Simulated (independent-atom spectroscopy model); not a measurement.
**Ti₄Al₁₁Ni: electron backscattering and penetration**

Material: Ti₄Al₁₁Ni, density 3.651 g/cm³ (from a DFT-relaxed cell). Monte Carlo simulation with 6000 electron tracks, free-atom Dirac elastic cross sections and the Joy-Luo stopping power; no straggling, secondaries or channelling.

Input settings:

```yaml
task: "sem"
elements: ["Ti", "Al", "Ni"]
counts: [4, 11, 1]
density: 3.651   # g/cm^3
beam_energy: [3, 15, 25]   # keV
tilt: 0   # deg
```

Beam tilt 0° from the normal.

```
beam (keV)  backscatter coefficient  mean exit energy / beam energy  depth holding 99 % of tracks (nm)  median deposition depth (nm)  radius holding 90 % of exits (nm)
         3                     0.23                            0.64                                110                            36                                 59
        15                     0.20                            0.63                               1500                           530                                930
        25                     0.19                            0.63                               3600                          1300                               2200
```

Run: 1.4 s of CPU time on 1 thread of Intel(R) Xeon(R) Processor @ 2.60GHz (shared host), peak memory 0.87 GiB.
